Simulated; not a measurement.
With the unnamed program at the PBE+D3(BJ) level (PAW), Ge$_{2}$Sb$_{2}$Te$_{5}$ in the trigonal phase (P3m1; Pearson symbol hP9) relaxes to a = 4.245 Å, c = 17.333 Å. Te on 1a has 6 nearest neighbours from 3.01 Å (octahedral); Sb on 1b has 6 nearest neighbours from 3.01 Å (octahedral); Te on 1c has 6 nearest neighbours from 3.12 Å (octahedral); Sb on 1a has 6 nearest neighbours from 2.99 Å (octahedral). Against the elements it lies at -0.11 eV/atom, with no fitted shifts.

It is gapped at this level: 0.21 eV (indirect). The electron mass is 0.050, 0.12, 6.0 mₑ (principal values). The hole mass is 0.066, 0.074, 2.5 mₑ (principal values).

The start of the workflow was typed in or built on a structure type; neither database checked (COD, Materials Project) lists it. It is not the phase usual at ambient conditions (space group No. 164). Symmetry was held in the PBE+D3(BJ) relaxation; whether a distortion lowers the energy is not shown. The references are the lowest solids computed at this level, not always the standard phases. Scalar-relativistic: spin–orbit coupling is off unless named, which matters more the heavier the elements.

Potentials: the earlier of the program's two PAW sets.
